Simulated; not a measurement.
SiSe2 (SiS2 type, space group Ibam)

```
SiSe2
1.0
   -3.15068     4.65079     2.92779
    3.15068    -4.65079     2.92779
    3.15068     4.65079    -2.92779
Se Si
4 2
Cartesian
  1.85791   3.45745   2.92779
  1.29277  -1.19334   2.92779
  1.85791   5.84413   0.00000
  1.29277   1.19334   0.00000
  0.00000   0.00000   4.39169
  0.00000   0.00000   1.46390
```

Scan: atom 2 (Se, nearest neighbour Si at 2.289 Å; its periodic images, 5.9 Å or more away, move with it) is displaced towards the nearest neighbour, direction (-0.565, 0.521, -0.640) in Cartesian axes, by s. The other atoms stay.

Computed with PBEsol (plane waves to 420 eV, PAW, scalar-relativistic). k mesh 6×6×6 (Γ-centred), Fermi-Dirac smearing 0.05 eV. E stands for the smeared free energy. SiSe2 was relaxed with its symmetry unable to fall. The zero of ΔE is the undisplaced structure.

Task: Predict the ΔE (eV/cell) at s (Å) = -0.230, -0.184, -0.046, 0.046, 0.092, 0.184.

Result: 
```tsv
s (Å)	ΔE (eV/cell)
-0.230	0.255
-0.184	0.172
-0.046	0.013
0.046	0.014
0.092	0.060
0.184	0.269
```

(For displaced atoms, the force is minus the slope of the energy, and its curvature is a force constant, which sets phonon frequencies.)
